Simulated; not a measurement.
Formation energies in the Be–Se system, lowest calculated structure of each composition. The numbers are results of PBEsol (plane waves to 420 eV, PAW, scalar-relativistic), not measurements. Element references, the lowest calculated here: Be (P6₃/mmc), Se (P3₁21).

| phase | x(Se) | space group | E_f (eV/atom) |
|---|---|---|---|
| Be | 0.000 | P6₃/mmc | 0.00 |
| BeSe | 0.500 | F-43m | -0.80 |
| BeSe2 | 0.667 | Fm-3m | 0.20 |
| Se | 1.000 | P3₁21 | 0.00 |

### Question
Construct the convex hull: which compounds lie on it, and how far above it are the others?

### Answer
BeSe2 is a hypothetical fluorite-type cell; a lower structure may exist, so its height above the hull is an upper bound for the composition. On the hull: BeSe. BeSe2 0.74 eV/atom above.

Hull of the energies calculated here, no anion corrections, zero temperature, no zero-point energy; an uncalculated phase could lie lower. Values are rounded to 0.01 eV/atom. Not shown to be the ambient phase of their composition (a lower form may be missing, and a cell relaxed within its start's symmetry can be a saddle point): BeSe2 (Fm-3m). The compounds carry no spin polarisation.
